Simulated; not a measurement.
An unnamed-code run. Input:

Unnamed-code input:
```yaml
crystal:
  lattice:
    - [0.0, 5.4468018549, 3.5618293783]
    - [5.3792492289, 0.0, 3.5618293783]
    - [5.3792492289, 5.4468018549, 0.0]
  atoms:
    - { symbol: K, position: [0.5019113876, 0.5019113876, 0.4980886124] }
    - { symbol: K, position: [0.7519113876, 0.7519113876, 0.7480886124] }
    - { symbol: H, position: [0.5911674623, 0.1556335587, 0.9673414053] }
    - { symbol: H, position: [0.1556335587, 0.5911674623, 0.2858575736] }
    - { symbol: H, position: [0.2826585947, 0.9641424264, 0.6588325377] }
    - { symbol: H, position: [0.9641424264, 0.2826585947, 0.0943664413] }
    - { symbol: As, position: [0.2324287954, 0.2324287954, 0.2675712046] }
    - { symbol: As, position: [0.9824287954, 0.9824287954, 0.0175712046] }
    - { symbol: O, position: [0.4654772476, 0.2986913101, 0.9587315593] }
    - { symbol: O, position: [0.2986913101, 0.4654772476, 0.277099883] }
    - { symbol: O, position: [0.2912684407, 0.972900117, 0.7845227524] }
    - { symbol: O, position: [0.972900117, 0.2912684407, 0.9513086899] }
    - { symbol: O, position: [0.7737771465, 0.9449030917, 0.9784247557] }
    - { symbol: O, position: [0.9449030917, 0.7737771465, 0.3028950062] }
    - { symbol: O, position: [0.2715752443, 0.9471049938, 0.4762228535] }
    - { symbol: O, position: [0.9471049938, 0.2715752443, 0.3050969083] }
kpoints:
  mp_grid: { grid: [6, 6, 6] }
hamiltonian:
  xc: r2scan
  pseudopotentials: { kind: paw }
scf:
  occupations: { method: gaussian, width: 0.01 }
relax:
  f_tol: 0.01
  max_steps: 60
  cell: { stress_tol: 0.015 }
output: { eigenvalues: true }
```

Output (shortened):

```
Relaxation: its limit of steps is 60 (relax.max_steps)
Pseudopotentials: kind: paw
Pseudopotential: K, paw, valence charge 9
Pseudopotential: H, paw, valence charge 1
Pseudopotential: As, paw, valence charge 15
Pseudopotential: O, paw, valence charge 6
Functional definition: r2SCAN
Crystal: 16 atoms, lattice volume = 208.721 Å³
Basis set: ecut = 500 eV, 5269 PW (Γ), exchange–correlation on 192×192×240 points (64 copies of the dense FFT grid, shifted against one another)
Bands: 66, of which v1, the nominal top of the filled ones, is band 50 counted from 1 (49 counted from 0)
Symmetry: 4 space group operations
Space group: Fdd2 (ITA 43), of the structure as read, at distance tolerance 5.9e-5 Å
k-points: 46 of 216 (time reversal used)
PAW frozen core: K, regenerated for the run's functional
PAW frozen core: As, regenerated for the run's functional
PAW frozen core: O, regenerated for the run's functional
Initial wavefunctions: pseudopotential atomic-orbital guess
Eigensolver: davidson
Functional: x = r2scan, c = r2scan; τ floored in thin density (d = 2e-4 eV/Å³)
all-band conjugate gradients solve this SCF's bands
SCF 1 converged in 8 iterations: F = -17429.309154 eV  dr2 = 1.07e-8
relax step   1: F+E_penalty+E_count = -17429.30915416 eV  Δ(F+E_penalty+E_count) = +0.000e0 eV  max|allowed force component| = 1.673e-2 eV/Å  Δτ_max = 0.0000 Å  P = +0.022 GPa  Ω = 208.721 Å³  (8 SCF iters, dr2 threshold 1.00e-7 eV, accepted)
density extrapolation: transplant  |δρ|_rms = 6.161e-2 e/Å³  SAD shift = 1.688e-3 e/Å³
Crystal: 16 atoms, lattice volume = 208.806 Å³
Initial density: handed on by an earlier stage of this run
Initial wavefunctions: those handed on with the density
SCF 2 converged in 6 iterations: F = -17429.309128 eV  dr2 = 5.41e-9
relax step   2: F+E_penalty+E_count = -17429.30912831 eV  Δ(F+E_penalty+E_count) = +2.585e-5 eV  max|allowed force component| = 5.376e-3 eV/Å  Δτ_max = 0.0021 Å  P = +0.009 GPa  Ω = 208.806 Å³  energy of the carried Pulay correction = -4.018e-5 eV  (6 SCF …
Crystal: 16 atoms, lattice volume = 208.806 Å³
Initial wavefunctions: pseudopotential atomic-orbital guess (no wavefunctions were taken with the density)
SCF 3 converged in 6 iterations: F = -17429.309173 eV  dr2 = 7.09e-12
relax step   3: F+E_penalty+E_count = -17429.30917284 eV  Δ(F+E_penalty+E_count) = -4.453e-5 eV  max|allowed force component| = 5.378e-3 eV/Å  Δτ_max = 0.0000 Å  P = +0.009 GPa  Ω = 208.806 Å³  stress off target by 1.35e-2 GPa  SCF on the basis re-selected at …
SCF converged after 6 iterations
Free energy (F): -17429.309173 eV
Harris-Foulkes:  -17429.309173 eV  (|F-HF|=3.64e-12)
Internal energy: -17429.309173 eV  (E = F + TS)
E sigma→0 (E₀):  -17429.309173 eV
Fermi energy:    4.353448 eV
--- Per-component energies (eV) ---
  E_band       = -1198.368555
  E_kinetic    = 2181.016287
  E_local      = -10234.777097  (includes V_loc(G=0)·N_el)
  E_nonlocal   = -914.781451
  E_hartree    = 4525.187657
  E_xc         = -1035.875385
  E_vxc        = -1439.305121  (∫ρ·V_xc dr)
  E_paw        = -6568.945451  (= ΣΔE_a)
  E_vpaw       = 66.551607  (= ΣTr[D̂ρ^β])
  E_aug_tail   = 0.006538  (compensation charges beyond the density's cutoff)
  E_vtau       = 92.545307  (kinetic-family band-sum trace: ∫τ·v_τ [+ j·A + Jᵃ·Aᵃ] dr)
  E_ewald      = -5377.577558
  E_core_change = -3.562713  (= ΣΔE_core)
  E_smearing   =  0.000000  (= −TS)
  E_closure    = 0.000000  (closes the sum)
  Σ components = -17429.309173   (vs F -17429.309173, Δ=0.00e0)
--- Forces (eV/Å), atoms counted from 1 ---
  atom   1  K      0.00000000     0.00000000    -0.00377434
  atom   2  K      0.00000000     0.00000000    -0.00377434
  atom   3  H      0.00457322    -0.00161734    -0.00127150
  atom   4  H     -0.00457322     0.00161734    -0.00127150
  atom   5  H      0.00457322     0.00161734    -0.00127150
  atom   6  H     -0.00457322    -0.00161734    -0.00127150
  atom   7  As     0.00000000     0.00000000    -0.00432486
  atom   8  As     0.00000000     0.00000000    -0.00432486
  atom   9  O     -0.00537841    -0.00280114     0.00408025
  atom  10  O      0.00537841     0.00280114     0.00408025
  atom  11  O     -0.00537841     0.00280114     0.00408025
  atom  12  O      0.00537841    -0.00280114     0.00408025
  atom  13  O     -0.00217697     0.00263031     0.00124360
  atom  14  O      0.00217697    -0.00263031     0.00124360
  atom  15  O     -0.00217697    -0.00263031     0.00124360
  atom  16  O      0.00217697     0.00263031     0.00124360
  max |Σ_I F_I| component: 1.10e-5 eV/Å
--- Stress (GPa, compression-positive) ---
        0.013467       0.000000       0.000000
        0.000000       0.003409       0.000000
        0.000000       0.000000       0.009199
  P = ⅓ Tr σ = 0.0087 GPa (0.087 kbar)
  The stress holds the Pulay correction. Without it, at fixed plane waves, as pw.x and ABINIT print it: P = -0.0667 GPa
  The stress includes an estimate of the error left by incomplete SCF convergence (largest component  0.0000 GPa …
--- Band table (eV; the first three rows and the last of 46) ---
  k-point 0: bands = ["-34.0509", "-34.0505", "-34.0320", "-34.0314", "-34.0115", "-34.0111", "-33.9149", "-33.9148", "-33.9019", "-33.9013", "-25.7868", "-25.7718", "-18.7398", "-18.1487", "-17.2232", "-17.1171", "-16.3647", "-15.7981", "-15.4922", …
  k-point 1: bands = ["-34.0509", "-34.0506", "-34.0319", "-34.0314", "-34.0115", "-34.0111", "-33.9149", "-33.9148", "-33.9019", "-33.9013", "-25.7860", "-25.7725", "-18.7179", "-18.1891", "-17.2157", "-17.1219", "-16.3300", "-15.8199", "-15.4836", …
  k-point 2: bands = ["-34.0509", "-34.0506", "-34.0319", "-34.0315", "-34.0114", "-34.0112", "-33.9149", "-33.9148", "-33.9018", "-33.9014", "-25.7840", "-25.7742", "-18.6627", "-18.2795", "-17.2015", "-17.1317", "-16.2511", "-15.8742", "-15.4647", …
  k-point 45: bands = ["-34.0507", "-34.0507", "-34.0317", "-34.0317", "-34.0113", "-34.0113", "-33.9148", "-33.9148", "-33.9016", "-33.9016", "-25.7790", "-25.7790", "-18.4738", "-18.4738", "-17.1920", "-17.1920", "-16.0502", "-16.0502", "-15.4147", …
  band table: 66 of 66 bands, residual norms ≤ 1.0e-3 eV
--- Relaxed structure (2 steps of the walk, 2 accepted, 1 SCFs on fresh bases) ---
  F+E_penalty+E_count = -17429.30917284 eV   max|allowed force component| = 5.378e-3 eV/Å   (the final SCF, on the basis selected at the relaxed cell)
to start a new deck from the relaxed geometry:
  cell:  # Å, volume = 208.8064 Å³
    - [0.0, 5.447413903987363, 3.562368866159036]
    - [5.380029005637484, 0.0, 3.562368866159036]
    - [5.380029005637484, 5.447413903987363, 0.0]
  atoms:
    - { symbol: K, position: [0.502208235503551, 0.502208235503551, 0.497791764496449] }
    - { symbol: K, position: [0.7522082355035509, 0.7522082355035511, 0.747791764496449] }
    - { symbol: H, position: [0.5910702639826887, 0.15558913772014116, 0.9674873911183941] }
    - { symbol: H, position: [0.1555891377201414, 0.5910702639826885, 0.28585320717877605] }
    - { symbol: H, position: [0.2825126088816057, 0.964146792821224, 0.658929736017312] }
    - { symbol: H, position: [0.9641467928212237, 0.2825126088816059, 0.09441086227985873] }
    - { symbol: As, position: [0.23237907738158847, 0.23237907738158847, 0.2676209226184115] }
    - { symbol: As, position: [0.9823790773815885, 0.9823790773815885, 0.017620922618411528] }
    - { symbol: O, position: [0.4654145617664813, 0.2986602585820821, 0.9587951786694043] }
    - { symbol: O, position: [0.2986602585820822, 0.4654145617664812, 0.27713000098203233] }
    - { symbol: O, position: [0.2912048213305961, 0.9728699990179678, 0.7845854382335186] }
    - { symbol: O, position: [0.9728699990179682, 0.29120482133059566, 0.9513397414179178] }
    - { symbol: O, position: [0.7737638677511114, 0.944904597212356, 0.9784500688341935] }
    - { symbol: O, position: [0.9449045972123561, 0.7737638677511113, 0.30288146620233936] }
    - { symbol: O, position: [0.27154993116580656, 0.9471185337976609, 0.4762361322488886] }
    - { symbol: O, position: [0.9471185337976609, 0.2715499311658065, 0.305095402787644] }
```

Cost: very roughly 8 core-minutes on shared cores.

The first step of the workflow began from a Materials Project structure, measured or hypothetical; the Crystallography Open Database copy checked does not list it. Whether it is the stable phase at ambient conditions was not checked. The r²SCAN relaxation kept the symmetry of its start; whether a distortion lowers the energy is not shown. Scalar-relativistic: spin–orbit coupling is off unless named, which matters more the heavier the elements.

Potentials: the later of the program's two PAW sets.

The unnamed code is a plane-wave DFT program.
